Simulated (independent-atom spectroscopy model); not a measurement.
Calculated: specular X-ray reflectivity by Parratt recursion with Névot-Croce roughness and Henke factors; no beam divergence or background; θ is the grazing angle of incidence, not 2θ. Photon energy 10000 eV (λ = 1.2398 Å).

Problem. A film of Ir lies on GaN (density 6.15 g/cm³, roughness 0.75 nm). What thickness, density and surface roughness give this curve?

| θ (°) | log₁₀ R |
| --- | --- |
| 0.07 | -0.01 |
| 0.09 | -0.01 |
| 0.11 | -0.01 |
| 0.13 | -0.02 |
| 0.15 | -0.02 |
| 0.17 | -0.02 |
| 0.19 | -0.03 |
| 0.21 | -0.03 |
| 0.23 | -0.04 |
| 0.25 | -0.04 |
| 0.27 | -0.04 |
| 0.29 | -0.05 |
| 0.31 | -0.06 |
| 0.33 | -0.06 |
| 0.35 | -0.07 |
| 0.37 | -0.09 |
| 0.39 | -0.10 |
| 0.41 | -0.13 |
| 0.43 | -0.18 |
| 0.45 | -0.32 |
| 0.47 | -0.53 |
| 0.49 | -0.77 |
| 0.51 | -0.84 |
| 0.53 | -1.14 |
| 0.55 | -1.04 |
| 0.57 | -1.27 |
| 0.59 | -1.44 |
| 0.61 | -1.29 |
| 0.63 | -1.52 |
| 0.65 | -1.76 |
| 0.67 | -1.54 |
| 0.69 | -1.62 |
| 0.71 | -1.99 |
| 0.73 | -1.88 |
| 0.75 | -1.74 |
| 0.77 | -1.96 |
| 0.79 | -2.25 |
| 0.81 | -2.03 |
| 0.83 | -1.97 |
| 0.85 | -2.22 |
| 0.87 | -2.43 |
| 0.89 | -2.21 |
| 0.91 | -2.17 |
| 0.93 | -2.40 |
| 0.95 | -2.60 |
| 0.97 | -2.40 |
| 0.99 | -2.34 |
| 1.01 | -2.54 |
| 1.03 | -2.75 |
| 1.05 | -2.59 |

Solution. The curve was made with thickness 38.4 nm, density 20.19 g/cm³ and roughness 0.12 nm. In a fit the fringe spacing fixes the thickness, the fringe contrast, and the critical angle where the film's is the higher one, the density, and the decay at high angle the roughness. Three successive clear minima on this grid, from 0.87° to 1.03°, give λ/(2Δsin θ) ≈ 44 nm without a refraction correction.
